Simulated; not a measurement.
Question: CsGeI3 in space group R3m (No. 160; Cs on 3a, Ge on 3a, I on 9b) is relaxed with plane-wave PAW r²SCAN. What lattice parameters of the conventional cell result?

Answer: a = 8.435 Å, c = 10.767 Å.

Question: Give the free coordinates with the occupied sites.

Answer: In one choice of origin and axes:

```json
[
 {"atom": "Cs", "site": "3a", "symmetry": "3m", "x": "0.0000", "y": "0.0000", "z": "0.5947"},
 {"atom": "Ge", "site": "3a", "symmetry": "3m", "x": "0.0000", "y": "0.0000", "z": "0.1280"},
 {"atom": "I", "site": "9b", "symmetry": ".m", "x": "0.3276", "y": "0.1638", "z": "0.2551"}
]
```

Question: Is it a metal or does it have a gap at this level?

Answer: A gap of 1.10 eV, direct.

The workflow started from a Materials Project entry (that database holds measured and hypothetical structures alike); the Crystallography Open Database files this formula in space group No. 160, but the cells were not matched. Its standing as an ambient phase is unchecked. Symmetry was held in the r²SCAN relaxation; of distortions, only those at the zone centre were tested. Scalar-relativistic: spin–orbit coupling is off unless named, which matters more the heavier the elements.

Potentials: the later of the program's two PAW sets.
